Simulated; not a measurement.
ZnGaNO in space group Pmc2_1 (No. 26; Zn on 2b, Ga on 2a, N on 2a, O on 2b) at seven volumes, the unnamed program at the PBEsol level (PAW), shape and atoms relaxed at each. One row is withheld.

```tsv
V (Å³/atom)	P (GPa)	gap on the k-mesh (eV)
10.619	18.04	0.68
10.969	?	?
11.319	5.05	0.48
11.669	0.00	0.39
12.019	-4.27	0.31
12.369	-7.86	0.24
12.719	-10.87	0.18
```

Problem. Fit the shown pressures and predict the withheld one.

Solution. Third-order Birch–Murnaghan: P = (3/2)B₀(x^(7/2) − x^(5/2))[1 + (3/4)(B′ − 4)(x − 1)] with x = (V₀/V)^(2/3). Least squares on the six rows gives V₀ = 11.669 Å³/atom, B₀ = 154.0 GPa, B′ = 4.60. At V = 10.969, x = 1.0421 and P = 10.99 GPa. The run itself gave 11.01 GPa.

Problem. Do the same for the gap.

Solution. A parabola in y = ln(V/V₀) gives E_g = 0.39 + (-2.8)y + (3)y² eV; at y = -0.0619 that is 0.57 eV. The run gave 0.57 eV.

The workflow started from a Materials Project entry (that database holds measured and hypothetical structures alike); the Crystallography Open Database copy checked does not list it. Its standing as an ambient phase is unchecked. The cell was relaxed with PBEsol under the symmetry of its start; whether a distortion lowers the energy is not shown. Spin–orbit coupling is left out wherever it is not named.

Potentials: the later of the program's two PAW sets.
